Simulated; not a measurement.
# Two-dimensional Cr2CO2, first-principles data

Cr$_{2}$CO$_{2}$:
```
CELL_PARAMETERS angstrom
      2.79058     0.00000     0.00000
     -1.39529     2.41671     0.00000
      0.00000     0.00000    35.00000
ATOMIC_POSITIONS crystal
  O  0.33333 0.66667 0.43438
  Cr 0.66667 0.33333 0.46292
  C  0.00000 0.00000 0.49977
  Cr 0.33333 0.66667 0.53353
  O  0.00000 0.00000 0.56562
```
The run is spin-polarised; moments, atom by atom: about 0, 1.93, −0.13, 0.26 and 0 μB, so the two Cr sites are unequal.
The layer is periodic in x and y and isolated along z.

Method: plane-wave PAW PBE. Lattice and atoms are relaxed at this level; other levels are named.

**Structure**

```json
{
 "In-plane lattice": "a = 2.791 Å",
 "distance_between_the_outermost_nuclei": "4.59 Å"
}
```

**Electronic structure**

```json
{
  "electronic_character": "metallic",
  "work_function": "7.49 from the upper, 6.40 eV from the lower vacuum level",
  "step_of_the_vacuum_level_across_the_layer": "1.09 eV"
}
```

**Magnetism**

```json
{
  "magnetic_order": "ferromagnetic",
  "net_moment": "0.41 μB per atom"
}
```

Space group P3m1 (M2XT2 MXene (mixed sites)-type). The layer was typed in or built on a layer type; whether it exists free-standing was not checked. Symmetry was held in the PBE relaxation; its stability against distortions is not shown here. Spin order of the final state: ferromagnetic, chosen from 2 collinear starts compared on coarse meshes (ties went to the first, and starts can fall back to one state), not a proven ground state. No Hubbard U is applied. The compound may be a true metal, but semilocal functionals without U, or a wrong spin order, can also close a gap.

Potentials: the later of the program's two PAW sets.
